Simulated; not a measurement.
GaAs (zinc blende, space group No. 216) at seven volumes, plane-wave PAW r²SCAN, scaled uniformly. One row is withheld.

```json
[
 {"V (Å³/atom)": "20.696", "P (GPa)": "8.47", "gap on the k-mesh (eV)": "1.57"},
 {"V (Å³/atom)": "21.379", "P (GPa)": "5.17", "gap on the k-mesh (eV)": "1.47"},
 {"V (Å³/atom)": "22.061", "P (GPa)": "2.37", "gap on the k-mesh (eV)": "1.21"},
 {"V (Å³/atom)": "22.743", "P (GPa)": "0.01", "gap on the k-mesh (eV)": "0.96"},
 {"V (Å³/atom)": "23.426", "P (GPa)": "-1.99", "gap on the k-mesh (eV)": "0.73"},
 {"V (Å³/atom)": "24.108", "P (GPa)": "?", "gap on the k-mesh (eV)": "?"},
 {"V (Å³/atom)": "24.790", "P (GPa)": "-5.11", "gap on the k-mesh (eV)": "0.29"}
]
```

Q: Fit the shown pressures and predict the withheld one.

A: P = (3/2)B₀(x^(7/2) − x^(5/2))[1 + (3/4)(B′ − 4)(x − 1)] with x = (V₀/V)^(2/3). Least squares on the six rows gives V₀ = 22.747 Å³/atom, B₀ = 72.3 GPa, B′ = 4.56. At V = 24.108, x = 0.9620 and P = -3.68 GPa. The run itself gave -3.68 GPa.

Q: Do the same for the gap.

A: A parabola in y = ln(V/V₀) gives E_g = 0.98 + (-7.5)y + (-9)y² eV; at y = 0.0581 that is 0.52 eV. The run gave 0.50 eV. The parabola is only a rough guide: the gap is direct at Γ near equilibrium, but in the most compressed row the conduction-band minimum has moved away from Γ, so the gap stops following the direct-gap trend. That row bends the fit, and its gap also depends on which k-points the mesh holds.

Space group F-43m (zinc blende). Symmetry was held in the r²SCAN relaxation. Scalar-relativistic: spin–orbit coupling is off unless named, which matters more the heavier the elements.

Potentials: the later of the program's two PAW sets.
